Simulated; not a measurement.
The relaxed structure here is a generated cell of InP: the first start was made by placing the elements on the sites of a structure type, and the end was not matched to a known phase here, so it may be hypothetical. Known forms of InP include space group No. 216.

The end point of a relaxation of InP. Space group Pm-3m (No. 221), CsCl type. Calculation: PBE (plane waves to 420 eV, PAW, scalar-relativistic).

```xyz
2
Lattice="3.4487 0.0000 0.0000 0.0000 3.4487 0.0000 0.0000 0.0000 3.4487" Properties=species:S:1:pos:R:3 pbc="T T T"
In     0.0000     0.0000     0.0000
P      1.7244     1.7244     1.7244
```

| Item | Result |
|---|---|
| Volume per atom | 20.51 Å³ |
| Density | 5.90 g/cm³ |
| Band gap | no gap (metallic) |
| Density of states at the Fermi level | about 0.53 states/eV/atom (0.05 eV Fermi–Dirac broadening, 14×14×14 k-mesh) |
| Shortest distances | In–P 2.99 Å; P–P 3.45 Å; In–In 3.45 Å |
| k-mesh | 14×14×14 |

No spin polarisation in the result.

The run could not lower the symmetry of its start; a shaken copy of this end point relaxes with PBE to P4/mmm (No. 123), 0.37 eV/atom lower.
